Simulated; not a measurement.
## From the elastic tensor of Ta2In to moduli and sound speeds

Method: DFT PBE, scalar-relativistic, plane waves, PAW. Plane waves to 420 eV; Γ-centred k mesh 14×14×14; Gaussian smearing of 0.10 eV. No spin polarisation.

Space group I4/mmm (No. 139), tetragonal, a = 3.512 Å, c = 9.474 Å. Around Ta lie 4 Ta at 2.81 Å, 5 In at 3.01–3.03 Å and 5 Ta at 3.42–3.51 Å; around In lie 10 Ta at 3.01–3.03 Å and 4 In at 3.51 Å.

The cell was found from a structure generator's guess, not taken from experiment. In a metal, frequencies and elastic constants depend on the k mesh and the smearing, soft modes and shear constants most. Spin–orbit coupling is left out, which matters for heavy elements.

Relaxed-ion constants (GPa, on the Cartesian axes of the calculation):
```
208.4 150.6  96.0   0.0   0.0   0.0
150.6 208.4  96.0   0.0   0.0   0.0
 96.0  96.0 192.0   0.0   0.0   0.0
  0.0   0.0   0.0 107.9   0.0   0.0
  0.0   0.0   0.0   0.0 107.9   0.0
  0.0   0.0   0.0   0.0   0.0 108.8
```

Density 13.549 g/cm³; 3 atoms in 58.43 Å³.

```
Bulk modulus, Voigt / Reuss / Hill          : 143.8 / 140.6 / 142.2 GPa
Shear modulus, Voigt / Reuss / Hill         : 82.7 / 63.0 / 72.8 GPa
Young's modulus                             : 187 GPa
Poisson ratio                               : 0.281
Pugh ratio B/G                              : 1.95 (over 1.75, the rule of thumb for ductile)
Universal anisotropy index                  : 1.58
Longitudinal and transverse sound speeds    : 4203 and 2319 m/s
Debye temperature from the mean sound speed : 286 K
```

The PBE elastic-constant run behind this (3 atoms in its input) took 23 min of wall time on one thread of Arm Neoverse V1, with a peak memory of 1.1 GiB. Command: `dft run input.yaml --threads 1 --pin off --max-ram 2560MiB --backend cpu --events-out ev --progress --plain --runs-dir out`. The host was shared with other jobs. The program was a development build.
